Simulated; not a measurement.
Input file for the program:

Input:
```yaml
crystal:
  lattice:
    - [3.4970159147, 0.0, 0.0]
    - [0.0, 3.4970159147, 0.0]
    - [0.0, 0.0, 6.9846226623]
  atoms:
    - { symbol: Al, position: [0.0, 0.0, 0.0] }
    - { symbol: Si, position: [0.0, 0.0, 0.5] }
    - { symbol: Ni, position: [0.5, 0.5, 0.0] }
    - { symbol: Ni, position: [0.5, 0.5, 0.5] }
    - { symbol: Ni, position: [0.5, 0.0, 0.256968673] }
    - { symbol: Ni, position: [0.5, 0.0, 0.743031327] }
    - { symbol: Ni, position: [0.0, 0.5, 0.256968673] }
    - { symbol: Ni, position: [0.0, 0.5, 0.743031327] }
kpoints:
  mp_grid: { grid: [12, 12, 6] }
  band_path:
    path:
      - [[0.0, 0.0, 0.0], [0.0, 0.5, 0.0], [0.5, 0.5, 0.0], [0.0, 0.0, 0.0], [0.0, 0.0, 0.5], [0.0, 0.5, 0.5], [0.5, 0.5, 0.5], [0.0, 0.0, 0.5]]  # Γ-X-M-Γ-Z-R-A-Z
      - [[0.0, 0.5, 0.0], [0.0, 0.5, 0.5]]  # X-R
      - [[0.5, 0.5, 0.0], [0.5, 0.5, 0.5]]  # M-A
    npoints: 12
hamiltonian:
  xc: r2scan
  pseudopotentials: { kind: paw }
magnetization: { spin_polarized: true }
scf:
  n_extra_bands: 17
  convergence: { dr2_threshold: 0.0000000001 }
  occupations: { method: gaussian, width: 0.05 }
checkpoint: { write: metal.run }
output:
  forces: true
  stress: true
  eigenvalues: true
  cutoff_correction: 700 eV
  dos:
    e_range: [-15.0, 12.0]
    de: 0.05
    nscf_kmesh: { grid: [18, 18, 9] }
    projected: { site_lists: { cell: [Al, Ni, Si] } }
```

Output (shortened):

```
Pseudopotential: Al, paw, valence charge 3
Pseudopotential: Si, paw, valence charge 4
Pseudopotential: Ni, paw, valence charge 18
Functional definition: r2SCAN
Crystal: 8 atoms, lattice volume = 85.416 Å³
Basis set: ecut = 500 eV, 2153 PW (Γ), exchange–correlation on 108×108×216 points (64 copies of the dense FFT grid, shifted against one another)
Bands: 75, of which v1, the nominal top of the filled ones, is band 58 counted from 1 (57 counted from 0)
Symmetry: 16 space group operations
Space group: P4/mmm (ITA 123), of the structure as read, at distance tolerance 4.4e-5 Å
k-points: 112 of 864
iter 1 solved again at ethr=2.03e-3 eV; its pass at ethr=3.10e-3 eV (dr2=2.33e0 eV) is discarded
SCF iter   1: F=—  HF=-36245.046808 eV  |F-HF|=—  |Δ(HF+E_count)|=         —  Δρ=3.51e-2 (↑3.51e-2 ↓2.25e-2)  dr2=2.16e0  dr2_τ=4.33e-2  dr2_m=5.17e-2  M=-1.228 μB ∫|m|=1.677 μB  β_m=1.00  ethr=2.03e-3  ⟨swp⟩=4.1  Hψ=100444  notcnv=0
Mixer restart at iter 1: flushing history
preconditioner: auto → Kerker (q_TF=auto, 2.867 Å⁻¹)
spin=Collinear: Kerker preconditioning applied to the charge; magnetization (m = ρ↑ − ρ↓) channel mixes plain (no charge-response kernel on spin).
SCF iter   2: F=—  HF=-36245.909879 eV  |F-HF|=—  |Δ(HF+E_count)|=   8.63e-1  Δρ=1.87e-2 (↑1.82e-2 ↓1.87e-2)  dr2=1.05e0  dr2_τ=4.53e-3  dr2_m=8.12e-3  M=-1.271 μB ∫|m|=1.830 μB  β_m=1.00  ethr=1.88e-3  ⟨swp⟩=3.3  Hψ=30791  notcnv=0  defer=2189  κ⁻¹=1.0e0(r=1)…
SCF iter   3: F=—  HF=-36249.328927 eV  |F-HF|=—  |Δ(HF+E_count)|=    3.42e0  Δρ=1.81e-2 (↑1.71e-2 ↓1.81e-2)  dr2=1.10e0  dr2_τ=2.14e-3  dr2_m=1.63e-3  M=-1.280 μB ∫|m|=1.883 μB  β_m=1.00  ethr=9.16e-4  ⟨swp⟩=2.0  Hψ=20948  notcnv=0  defer=2472  κ⁻¹=2.3e-2(r=2)
SCF iter   4: F=—  HF=-36251.344142 eV  |F-HF|=—  |Δ(HF+E_count)|=    2.02e0  Δρ=1.52e-2 (↑1.41e-2 ↓1.52e-2)  dr2=8.68e-1  dr2_τ=1.41e-3  dr2_m=1.29e-3  M=-1.286 μB ∫|m|=1.911 μB  β_m=1.00  ethr=9.16e-4  ⟨swp⟩=2.0  Hψ=19132  notcnv=0  defer=2472  κ⁻¹=1.3e-2(r=3)
SCF iter   5: F=—  HF=-36254.639199 eV  |F-HF|=—  |Δ(HF+E_count)|=    3.30e0  Δρ=7.10e-3 (↑7.10e-3 ↓6.29e-3)  dr2=1.54e-1  dr2_τ=4.83e-4  dr2_m=2.31e-3  M=-1.234 μB ∫|m|=1.955 μB  β_m=1.00  ethr=7.55e-4  ⟨swp⟩=3.4  Hψ=32909  notcnv=0  defer=2478  κ⁻¹=8.4e-4(r=4)
SCF iter   6: F=—  HF=-36254.645881 eV  |F-HF|=—  |Δ(HF+E_count)|=         —  Δρ=3.72e-3 (↑3.72e-3 ↓3.01e-3)  dr2=3.18e-2  dr2_τ=1.63e-4  dr2_m=4.47e-3  M=-1.231 μB ∫|m|=1.919 μB  β_m=1.00  ethr=1.34e-4  ⟨swp⟩=3.1  Hψ=31359  notcnv=0  defer=2490
Mixer restart at iter 6: flushing history
SCF iter   7: F=—  HF=-36254.663223 eV  |F-HF|=—  |Δ(HF+E_count)|=   1.73e-2  Δρ=3.30e-3 (↑3.30e-3 ↓2.59e-3)  dr2=2.33e-2  dr2_τ=4.32e-5  dr2_m=2.13e-4  M=-1.244 μB ∫|m|=1.941 μB  β_m=1.00  ethr=2.76e-5  ⟨swp⟩=1.7  Hψ=17458  notcnv=0  defer=2490  κ⁻¹=1.0e0(r=1)
SCF iter   8: F=—  HF=-36254.668455 eV  |F-HF|=—  |Δ(HF+E_count)|=   5.23e-3  Δρ=2.50e-3 (↑2.50e-3 ↓2.18e-3)  dr2=1.55e-2  dr2_τ=4.27e-5  dr2_m=3.97e-5  M=-1.249 μB ∫|m|=1.954 μB  β_m=1.00  ethr=2.03e-5  ⟨swp⟩=2.0  Hψ=17740  notcnv=0  defer=2490  κ⁻¹=8.8e-2(r=2)
SCF iter  27: F=-36254.673424 eV  HF=-36254.673424 eV  |F-HF|=6.55e-11  |Δ(HF+E_count)|=  2.91e-11  Δρ=1.82e-7 (↑1.82e-7 ↓9.49e-8)  dr2=6.63e-11  dr2_τ=7.16e-14  dr2_m=1.66e-12  M=-1.267 μB ∫|m|=1.995 μB  ethr=1.00e-12  ⟨swp⟩=10.3  Hψ=93577  notcnv=0
SCF 1 converged in 27 iterations: F = -36254.673424 eV  dr2 = 6.63e-11
Stability not checked (another_mixer)
NSCF: frozen V_eff on 111 k-points
NSCF: frozen V_eff on 275 k-points
SCF converged after 27 iterations
Magnetization: -1.2673 μB (56.8663 up, 58.1337 down)
Absolute magnetization: 1.9931 μB (∫|ρ↑−ρ↓|, with the PAW one-centre terms)
Spin contamination: 0.0563 ħ² per cell (⟨S²⟩ above its minimum at these occupations)
Per-site moments (μB) at R_I (Å): [(0.027359700391392624, 1.0200150127206795), (0.030322749378549767, 1.0052419006010371), (-0.274227609040346, 1.0200150127206795), (-0.2585211944351226, 1.0052419006010371), (-0.2591882309575443, 1.0052419006010374), …
Free energy (F): -36254.673424 eV
Harris-Foulkes:  -36254.673424 eV  (|F-HF|=6.55e-11)
Internal energy: -36254.667380 eV  (E = F + TS)
E sigma→0 (E₀):  -36254.670402 eV
Entropy (-TS):   -0.006044 eV (-0.756 meV/atom)
Estimated correction to a cutoff of 700 eV: -0.011520 eV
Fermi energy:    17.179652 eV
--- Per-component energies (eV) ---
  E_band       = -1870.757332
  E_kinetic    = 1774.744509
  E_local      = -23445.678430  (includes V_loc(G=0)·N_el)
  E_nonlocal   = 3874.376475
  E_hartree    = 10019.648105
  E_xc         = -568.409557
  E_vxc        = -795.499772  (∫ρ·V_xc dr)
  E_paw        = -10860.514526  (= ΣΔE_a)
  E_vpaw       = -3374.970747  (= ΣTr[D̂ρ^β])
  E_aug_tail   = 0.001353  (compensation charges beyond the density's cutoff)
  E_vtau       = 56.972776  (kinetic-family band-sum trace: ∫τ·v_τ [+ j·A + Jᵃ·Aᵃ] dr)
  E_ewald      = -17046.898356
  E_core_change = -1.936953  (= ΣΔE_core)
  E_smearing   = -0.006044  (= −TS)
  E_closure    =  0.000000  (closes the sum)
  Σ components = -36254.673424   (vs F -36254.673424, Δ=0.00e0)
  [band-id]    e_kinetic+e_local+e_nonlocal+2·e_hartree+e_vxc+e_vpaw+e_augmentation_tail+e_vtau = -1870.757626   (vs E_band -1870.757332, Δ=-2.94e-4)
--- Forces (eV/Å), atoms counted from 1 ---
  atom   1  Al     0.00000000     0.00000000     0.00000000
  atom   2  Si     0.00000000     0.00000000     0.00000000
  atom   3  Ni     0.00000000     0.00000000     0.00000000
  atom   4  Ni     0.00000000     0.00000000     0.00000000
  atom   5  Ni     0.00000000     0.00000000    -0.00296872
  atom   6  Ni     0.00000000     0.00000000     0.00296872
  atom   7  Ni     0.00000000     0.00000000    -0.00296872
  atom   8  Ni     0.00000000     0.00000000     0.00296872
  max |Σ_I F_I| component: 1.30e-18 eV/Å
--- Stress (GPa, compression-positive) ---
       -0.027023       0.000000       0.000000
        0.000000      -0.027023       0.000000
        0.000000       0.000000       0.021151
  P = ⅓ Tr σ = -0.0110 GPa (-0.110 kbar)
--- Band table (eV; the first three rows and the last of 224) ---
  k-point 0 ↑: bands = ["-89.5467", "-89.4793", "-89.4765", "-89.4534", "-89.4534", "-89.3297", "-48.5426", "-48.5426", "-48.4954", "-48.4657", "-48.4657", "-48.4579", "-48.4579", "-48.4537", "-48.4269", "-48.4247", "-48.3375", "-48.3154", "-48.3154", …
  k-point 1 ↑: bands = ["-89.5467", "-89.4795", "-89.4762", "-89.4534", "-89.4534", "-89.3297", "-48.5425", "-48.5425", "-48.4942", "-48.4664", "-48.4664", "-48.4574", "-48.4574", "-48.4558", "-48.4268", "-48.4249", "-48.3364", "-48.3161", "-48.3161", …
  k-point 2 ↑: bands = ["-89.5467", "-89.4799", "-89.4759", "-89.4535", "-89.4534", "-89.3297", "-48.5422", "-48.5422", "-48.4912", "-48.4675", "-48.4675", "-48.4603", "-48.4567", "-48.4567", "-48.4265", "-48.4252", "-48.3344", "-48.3174", "-48.3174", …
  k-point 111 ↓: bands = ["-89.9924", "-89.9173", "-89.9173", "-89.9173", "-89.9173", "-89.8072", "-48.9826", "-48.9515", "-48.9515", "-48.9246", "-48.9114", "-48.9112", "-48.8479", "-48.8479", "-48.8202", "-48.8051", "-48.8051", "-48.7695", "-48.7695", …
```

Cost: roughly 14 core-minutes on shared cores.

The first step of the workflow began from a Materials Project structure, measured or hypothetical; the Crystallography Open Database copy checked does not list it. With Al and Si taken as one species the cell has the higher symmetry Pm-3m, so it may be an ordered model of a mixed-site phase. Whether it is the stable phase at ambient conditions was not checked. Symmetry was held in the r²SCAN relaxation; whether a distortion lowers the energy is not shown. The run started spin-polarised, from site moments left out of the input above, and ended ferromagnetic, with parallel Ni moments and small opposite moments induced on Al and Si. This is the only order run, not a proven ground state. Other orbital occupations within this spin state were not tried. For itinerant 3d metals, meta-GGAs of the SCAN family and hybrids are commonly reported to give too large moments. Point labels follow the tetragonal P4/mmm cell of the run.

Potentials: the later of the program's two PAW sets.

The program is a plane-wave DFT code.
